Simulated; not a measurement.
ZrSi2 (C49 type, space group Cmcm)

```
CELL_PARAMETERS angstrom
      1.85222    -7.39608     0.00000
      1.85222     7.39608     0.00000
      0.00000     0.00000     3.67894
ATOMIC_POSITIONS crystal
  Si 0.94684 0.05316 0.75000
  Si 0.05316 0.94684 0.25000
  Si 0.24979 0.75021 0.75000
  Si 0.75021 0.24979 0.25000
  Zr 0.60537 0.39463 0.75000
  Zr 0.39463 0.60537 0.25000
```

Equation-of-state scan: isotropic scaling of the cell above, V₀ being its volume. The atoms relax within the cell's symmetry.

Computed with PBE (plane waves to 420 eV, PAW, scalar-relativistic). k mesh 13×13×13 (Γ-centred), Fermi-Dirac smearing 0.05 eV. The energy includes the smearing's −TS. Stress and pressure are positive under compression. With the shape held, the modulus is that of even scaling; a crystal free to change shape is softer. Relaxed ZrSi2 has the space group of a phase filed in the COD or a table of measured cells, and wasn't matched to it further. ZrSi2 is run without spin polarisation. ZrSi2 was relaxed with its symmetry unable to fall. ΔE is measured from the relaxed starting cell.

```
V (Å³/atom)  ΔE (meV/atom)  P (GPa)
-----------  -------------  -------
14.112                 232     32.1
14.649                 139     23.4
15.187                  74     16.0
15.724                  31      9.7
16.262                   7      4.5
16.800                   0      0.0
17.337                   6     -3.8
17.875                  25     -6.9
18.412                  53     -9.6
18.950                  89    -11.9
19.487                 132    -13.8
```

Derived quantities:

The pressure at the smallest volume is 32.1 GPa. The energy cost of the largest compression is 232 meV/atom, the energy cost of the largest expansion is 132 meV/atom and the bulk modulus at fixed cell shape B₀ (third-order Birch-Murnaghan fit) is 128 GPa. The pressure derivative B₀′ (fit) is 4.2 and the equilibrium volume of the fit is 16.80 Å³/atom. The pressure for 5 % compression (fit) comes out as 7.3 GPa.

(Under strain, the slope of the energy per volume gives the stress and its curvature an elastic modulus.)
